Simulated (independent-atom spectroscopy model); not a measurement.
Model calculation of the specular X-ray reflectivity by Parratt recursion with Névot-Croce roughness and Henke factors; no beam divergence or background; θ is the grazing angle of incidence, not 2θ. Photon energy 10000 eV (λ = 1.2398 Å).

Q: A film of Zr lies on Si (density 2.33 g/cm³, roughness 0.49 nm). What thickness, density and surface roughness give this curve?

| θ (°) | log₁₀ R |
| --- | --- |
| 0.09 | -0.01 |
| 0.13 | -0.02 |
| 0.17 | -0.03 |
| 0.21 | -0.05 |
| 0.25 | -0.12 |
| 0.29 | -0.52 |
| 0.33 | -1.65 |
| 0.37 | -1.20 |
| 0.41 | -1.66 |
| 0.45 | -2.74 |
| 0.49 | -2.04 |
| 0.53 | -2.05 |
| 0.57 | -2.63 |
| 0.61 | -3.40 |
| 0.65 | -2.68 |
| 0.69 | -2.66 |
| 0.73 | -3.16 |
| 0.77 | -4.22 |
| 0.81 | -3.30 |
| 0.85 | -3.16 |
| 0.89 | -3.52 |
| 0.93 | -4.81 |
| 0.97 | -3.97 |
| 1.01 | -3.65 |
| 1.05 | -3.85 |
| 1.09 | -4.74 |
| 1.13 | -4.82 |
| 1.17 | -4.17 |
| 1.21 | -4.20 |
| 1.25 | -4.75 |
| 1.29 | -6.38 |
| 1.33 | -4.76 |
| 1.37 | -4.59 |
| 1.41 | -4.91 |
| 1.45 | -6.21 |
| 1.49 | -5.49 |
| 1.53 | -5.05 |
| 1.57 | -5.17 |
| 1.61 | -5.84 |
| 1.65 | -6.39 |
| 1.69 | -5.60 |
| 1.73 | -5.52 |
| 1.77 | -5.89 |
| 1.81 | -6.79 |
| 1.85 | -6.22 |
| 1.89 | -5.95 |
| 1.93 | -6.12 |
| 1.97 | -6.70 |
| 2.01 | -6.85 |
| 2.05 | -6.45 |

A: The curve was made with thickness 19.8 nm, density 6.03 g/cm³ and roughness 0.69 nm. In a fit the fringe spacing fixes the thickness, the fringe contrast, and the critical angle where the film's is the higher one, the density, and the decay at high angle the roughness. Three successive clear minima on this grid, from 1.65° to 2.01°, give λ/(2Δsin θ) ≈ 20 nm without a refraction correction.
